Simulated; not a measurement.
Infrared lines of transverse zone-centre modes from DFT-LDA with PAW potentials:

```json
[
 {"ω (cm⁻¹)": "302", "relative intensity": "24"},
 {"ω (cm⁻¹)": "377", "relative intensity": "100"},
 {"ω (cm⁻¹)": "415", "relative intensity": "44"}
]
```

Task: Which of these materials gives this?
(A) BN, P6_3mc (Pearson symbol hP12)
(B) ZrSi, Cmcm (Si on 4c, Zr on 4c)
(C) Zr3N4, I-43d (N on 16c, Zr on 12a)
(D) NbN, rock salt

Result: C, Zr3N4, I-43d (N on 16c, Zr on 12a)

The LDA relaxation kept the symmetry of its start. The run is not spin-polarised.

Potentials: the later of the program's two PAW sets.
